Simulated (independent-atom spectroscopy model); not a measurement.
Calculated: angle-resolved photoelectron peak ratio of a uniform film on a substrate, with effective attenuation lengths from TPP-2M inelastic mean free paths (nominal band gaps) corrected for elastic scattering by the single-scattering albedo, Dirac-Hartree-Slater cross sections, magic-angle geometry in the dipole approximation. Angles are from the surface normal. Film Sc (2.91 g/cm³) on Al₂O₃ (3.95 g/cm³), photon energy 5414.7 eV, peaks Sc 1s (film) and Al 1s (substrate).

Attenuation lengths: 2.08 nm for the film peak in the film, 7.25 nm for the substrate peak in the film and 6.94 nm in the substrate.

Task: The model is R = R∞·[1 − exp(−d/(L_f cos θ))]/exp(−d/(L_s cos θ)), with L_f and L_s the lengths of the film and substrate peaks in the film, and R∞ = 1.343 the ratio of the two bulk signals. How thick is the film?

```
emission angle (°)  film/substrate ratio
                 0                 0.643
                10                 0.652
                20                 0.680
                30                 0.732
                40                 0.817
                45                 0.877
                50                 0.954
                55                  1.05
```

Result: d = 1.1 nm. At normal emission 1 − exp(−d/L_f) = 0.411 and exp(−d/L_s) = 0.859, which gives R ≈ 0.643.
